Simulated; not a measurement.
The relaxed structure here is a generated cell of Be: the first start was made by placing the elements on the sites of a structure type, and the end was not matched to a known phase here, so it may be hypothetical. Known forms of Be include space group No. 194.

The end point of a relaxation of Be. The numbers are results of r2SCAN (plane waves to 500 eV, PAW, scalar-relativistic), not measurements.

```cif
data_Be
_chemical_formula_sum 'Be1'
_space_group_name_H-M_alt 'P 1'
_space_group_IT_number 1
_cell_length_a 2.16472
_cell_length_b 2.16472
_cell_length_c 2.16472
_cell_angle_alpha 109.471
_cell_angle_beta 109.471
_cell_angle_gamma 109.471
loop_
_space_group_symop_operation_xyz
  'x, y, z'
loop_
_atom_site_label
_atom_site_type_symbol
_atom_site_fract_x
_atom_site_fract_y
_atom_site_fract_z
_atom_site_occupancy
Be1 Be 0.00000 0.00000 0.00000 1
```

**Question.** Determine the symmetry and give the standard cell with its independent sites.

**Answer.** Space group Im-3m (No. 229); a = b = c = 2.500 Å, α = β = γ = 90.00°

```json
[
 {"atom": "Be", "site": "2a", "symmetry": "m-3m", "x": "0.0000", "y": "0.0000", "z": "0.0000"}
]
```

This is the bcc (W type).

**Question.** Give the shortest distances between elements (the closest pairs, up to four, under 3.6 Å).

**Answer.** Be–Be 2.16 Å.

```yaml
volume_per_atom: 7.81 Å³
band_gap: no gap (metallic)
Density of states at the Fermi level: about 0.074 states/eV/atom (0.05 eV Fermi–Dirac broadening, 26×26×26 k-mesh)
```

No spin polarisation in the result.

It was reached from a disturbed copy of a P6/mmm (No. 191) cell, against which it lies -0.09 eV/atom.
